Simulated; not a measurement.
SnSe (rock salt)

```
CELL_PARAMETERS angstrom
      2.10369     1.21457     3.43456
     -2.10369     1.21457     3.43456
      0.00000    -2.42913     3.43456
ATOMIC_POSITIONS crystal
  Sn 0.50000 0.50000 0.50000
  Se 0.00000 0.00000 0.00000
```

This relaxed cell (volume V₀) is scaled evenly in all directions, its shape held. Symmetry pins the atoms to their sites.

Calculation: PBEsol (plane waves to 420 eV, PAW, scalar-relativistic). k mesh 10×10×10 (Γ-centred), Fermi-Dirac smearing 0.05 eV. Energies are smeared free energies. Stress and pressure are positive under compression. SnSe was relaxed with its symmetry unable to fall. The relaxation of SnSe began in P3_121 and ended in this group. This is one of several known forms of SnSe; the measured ambient cells at hand have space group No. 62. The zero of ΔE is the relaxed starting cell.

```csv
a (Å),ΔE (meV/atom),P (GPa)
5.8282,18.3,3.93
5.8529,11.5,3.04
5.8774,6.3,2.20
5.9017,2.7,1.42
5.9258,0.7,0.69
5.9497,0.0,0.00
5.9734,0.7,-0.65
5.9969,2.5,-1.26
6.0203,5.6,-1.83
6.0434,9.8,-2.37
6.0664,14.9,-2.87
```

Read from the data:

```
Item                                                       Value
-------------------------------------------------  -------------
Pressure at the smallest volume                         3.93 GPa
Energy cost of the largest compression             18.3 meV/atom
Energy cost of the largest expansion               14.9 meV/atom
Bulk modulus B₀ (third-order Birch-Murnaghan fit)       55.7 GPa
Pressure derivative B₀′ (fit)                                4.3
Equilibrium volume of the fit                      26.32 Å³/atom
Pressure for 5 % compression (fit)                       3.2 GPa
```

(A scan under strain: stresses follow from slopes of the energy per volume, elastic moduli from its curvatures.)
